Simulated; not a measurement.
Be12W:
```yaml
crystal:
  lattice:
    - [-3.58582, 3.58582, 2.09082]
    - [3.58582, -3.58582, 2.09082]
    - [3.58582, 3.58582, -2.09082]
  atoms:
    - { symbol: Be, position: [0.35060, 0.00000, 0.35060] }
    - { symbol: Be, position: [0.64940, 0.00000, 0.64940] }
    - { symbol: Be, position: [0.50000, 0.50000, 0.50000] }
    - { symbol: Be, position: [0.00000, 0.50000, 0.00000] }
    - { symbol: Be, position: [0.00000, 0.64940, 0.64940] }
    - { symbol: Be, position: [0.00000, 0.35060, 0.35060] }
    - { symbol: Be, position: [0.28939, 0.50000, 0.78939] }
    - { symbol: Be, position: [0.71061, 0.50000, 0.21061] }
    - { symbol: Be, position: [0.50000, 0.00000, 0.00000] }
    - { symbol: Be, position: [0.00000, 0.00000, 0.50000] }
    - { symbol: Be, position: [0.50000, 0.28939, 0.78939] }
    - { symbol: Be, position: [0.50000, 0.71061, 0.21061] }
    - { symbol: W, position: [0.00000, 0.00000, 0.00000] }
```

Relaxed with PBEsol. Special points in fractions of this cell's reciprocal vectors: Γ (0.000, 0.000, 0.000); X (0.000, 0.000, 0.500); M (-0.500, 0.500, 0.500); Z (0.335, 0.335, -0.335); Z0 (-0.335, 0.665, 0.335); P (0.250, 0.250, 0.250); N (0.000, 0.500, 0.000).

List the band energies nearest the Fermi level at these points for DFT-PBEsol with PAW potentials.

In eV from the Fermi level; about four levels below and three above (degenerate sets whole), none deeper than 8.9 eV; points with the same levels are listed once.

```json
[
 {"k": "Γ", "below": "-2.96 -2.96 -1.86 -0.41", "above": "0.83 2.57 2.68 2.68"},
 {"k": "X", "below": "-1.26 -1.08 -0.25 -0.13", "above": "0.20 0.33 3.24"},
 {"k": "M", "below": "-3.28 -3.28 -2.50 -2.40 -2.37", "above": "0.63 0.63 1.84 1.84"},
 {"k": "Z", "below": "-1.67 -1.67 -1.46 -0.73", "above": "0.69 2.06 2.06"},
 {"k": "P", "below": "-1.27 -0.63 -0.63 -0.60", "above": "1.00 2.76 2.76"},
 {"k": "N", "below": "-2.56 -2.32 -1.02 -0.21", "above": "0.35 0.41 2.13"}
]
```

Space group I4/mmm. The first step of the workflow began from a Materials Project structure, measured or hypothetical; the Crystallography Open Database copy checked does not list it. Whether it is the stable phase at ambient conditions was not checked. The cell was relaxed with PBEsol under the symmetry of its start; of distortions, only those at the zone centre were tested. No spin polarisation was allowed. Spin–orbit coupling is left out wherever it is not named.

Potentials: the later of the program's two PAW sets.
